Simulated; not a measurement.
TlCl (rock salt, Fm-3m) under volume change, the unnamed program at the LDA level (PAW), scaled uniformly.

```csv
V (Å³/atom),E − E(relaxed) (meV/atom),P (GPa),gap on the k-mesh (eV)
27.063,26.6,3.49,1.28
27.955,11.1,2.12,1.44
28.847,(withheld),(withheld),(withheld)
29.740,0.0,0.00,1.72
30.632,(withheld),(withheld),(withheld)
31.524,8.7,-1.48,1.96
32.416,18.5,-2.04,2.07
```

Fill in the missing entries.


- 28.847, E − E(relaxed) (meV/atom): 2.6
- 28.847, P (GPa): 0.97
- 28.847, gap on the k-mesh (eV): 1.59
- 30.632, E − E(relaxed) (meV/atom): 2.3
- 30.632, P (GPa): -0.80
- 30.632, gap on the k-mesh (eV): 1.85

What does a third-order Birch–Murnaghan fit give for V₀, B₀ and B′?

V₀ = 29.74 Å³/atom, B₀ = 29.3 GPa, B′ = 4.9.

How does the gap respond to pressure near equilibrium?

dE_g/d ln V ≈ 4.3 eV, so dE_g/dP = −(dE_g/d ln V)/B₀ ≈ -150 meV/GPa (for the gap sampled on this mesh).

The workflow started from a Materials Project entry (that database holds measured and hypothetical structures alike); the Crystallography Open Database copy checked does not list it. COD files the formula under space group No. 221. Its standing as an ambient phase is unchecked. The LDA relaxation kept the symmetry of its start; whether a distortion lowers the energy is not shown. Spin–orbit coupling is left out wherever it is not named.

Potentials: the later of the program's two PAW sets.
